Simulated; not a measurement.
Nd:
```xyz
4
Lattice="3.5445 0.0000 0.0000 -1.7723 3.0697 0.0000 0.0000 0.0000 11.2917" Properties=species:S:1:pos:R:3 pbc="T T T"
Nd     0.0000     0.0000     0.0000
Nd     0.0000     0.0000     5.6458
Nd     0.0000     2.0464     2.8229
Nd     1.7723     1.0232     8.4687
```
Starting moments (μB, in the order of the atoms Nd Nd Nd Nd): 4.1 4.1 3.9 3.9.

Relaxed with PBE+D3(BJ). Special points in fractions of this cell's reciprocal vectors: Γ (0.000, 0.000, 0.000); M (0.500, 0.000, 0.000); K (0.333, 0.333, 0.000); A (0.000, 0.000, 0.500); L (0.500, 0.000, 0.500); H (0.333, 0.333, 0.500).

Problem. List the band energies nearest the Fermi level at these points for the unnamed program at the PBE+D3(BJ) level (PAW).

Solution. In eV from the Fermi level; about four levels below and three above (degenerate sets whole), none deeper than 8.9 eV; points with the same levels are listed once.

```csv
k,below,above
Γ ↑,-0.13 -0.13 -0.13 -0.13 -0.13,0.03 0.06 0.11
M ↑,-0.29 -0.18 -0.08 -0.03,0.11 0.16 0.42 0.43
K ↑,-0.32 -0.22 -0.22 -0.19,0.04 0.04 0.07
A ↑,-0.13 -0.13 -0.01 -0.01,0.08 0.08 0.20 0.20 0.20 0.20
L ↑,-0.19 -0.19 -0.07 -0.07,0.27 0.27 0.43 0.43
H ↑,-0.24 -0.24 -0.11 -0.11,0.31 0.31 0.40 0.40
Γ ↓,-3.09 -1.52 -1.44 -1.20,1.13 1.32 1.51
M ↓,-1.57 -1.42 -0.90 -0.52,0.17 0.41 0.44
K ↓,-0.44 -0.44,0.01 0.17 0.17
A ↓,-2.55 -2.55 -1.15 -1.15,1.36 1.36 1.47 1.47
L ↓,-0.85 -0.85 -0.33 -0.33,1.35 1.35 1.68 1.68
H ↓,-0.60 -0.60,0.37 0.37 0.53 0.53
```

Space group P6_3/mmc (dhcp (α-La type)). Symmetry was held in the PBE+D3(BJ) relaxation. Spin order of the final state: ferromagnetic, the only order run, not a proven ground state. The 4f shell is in the valence, and the state reached may lie above the lowest one. No Hubbard U is applied. The pairwise dispersion correction was not fitted to metals. Scalar-relativistic: spin–orbit coupling is off unless named, which matters more the heavier the elements.

Potentials: the later of the program's two PAW sets.
